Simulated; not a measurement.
Crystals of one structure type (CsCl type) and one family of elements, relaxed and computed with r²SCAN in a plane-wave PAW code; HSE06 gaps on those cells.

```
crystal  gap (eV)  HSE06 gap (eV)
-------  --------  --------------
CsI          4.51            4.79
CsBr         5.19            5.60
RbCl         5.76               ?
CsCl         5.91            6.53
```

**Question.** Fit a straight line to E_g(HSE06) against E_g and predict the withheld value.

**Answer.** Least squares on the 3 shown rows: E_g(HSE06) = 1.243 × E_g + (-0.828), with a scatter of 0.02. For RbCl this gives 6.33. The run itself gave 6.32, within the scatter.

Not the usual ambient phase: RbCl, CsCl type. All cells were relaxed under the symmetry of their starts (and spin orders); stability against distortions was not tested throughout. Spin–orbit coupling is left out wherever it is not named.

Potentials: the later of the program's two PAW sets.
